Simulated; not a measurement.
PtSe₂ under strain — electric field gradients

The cell is a COD entry, relaxed with PBE at fixed cell and then changed (z stretched by 1 %, ions relaxed).

```
CELL_PARAMETERS angstrom
3.72780 0.00000 0.00000
-1.86390 3.22837 0.00000
0.00000 0.00000 5.08161
ATOMIC_POSITIONS crystal
Pt 0.00000 0.00000 0.00000
Se 0.33333 0.66667 0.25813
Se 0.66667 0.33333 0.74187
```

Atom numbers follow the list; atoms alike are taken as one site, whose name carries the number of the first.

The numbers come from a DFT calculation (PBE, plane waves and PAW, scalar-relativistic, 420 eV cutoff, Γ-centred 14×14×9 k-points, Fermi–Dirac smearing 0.05 eV).

Conventions: |V_zz| ≥ |V_yy| ≥ |V_xx|, η = (V_xx − V_yy)/V_zz, C_Q = eQV_zz/h.

**Question.** Which values are expected at the nuclei?

**Answer.** 

| site | atoms (order as listed) | first shell | V_xx, V_yy, V_zz (10²¹ V/m²) | η | C_Q (MHz) |
| --- | --- | --- | --- | --- | --- |
| Pt | 1 | 6 Se at 2.52 Å | -4.37, -4.37, 8.74 | 0.00 | – |
| Se | 2, 3 | 3 Pt at 2.52 Å; also 3 Se at 3.27 Å | 1.59, 1.59, -3.17 | 0.00 | – |

An axis of threefold or higher order runs through Pt and Se, so V_zz lies along it and η is zero.

Pt, Se have no stable isotope with a ground-state quadrupole moment in the table, so no C_Q is given.

With no gap above 0.1 eV, as in a metal, the gradients can converge slowly in k. Spin–orbit coupling is left out, which by the program's warning shifts gradients at and beside heavy atoms such as Pt by some per cent, and by up to a factor of two.

The relaxation (5 steps) took 51 s of wall time (51 s of CPU time) and 0.67 GiB at its peak, on 1 thread of Intel Xeon Platinum 8488C (Sapphire Rapids) (x86_64; 16 cores open to the job, memory cap 3.0 GiB, no GPU), a shared host with a load of 0.3 a core.
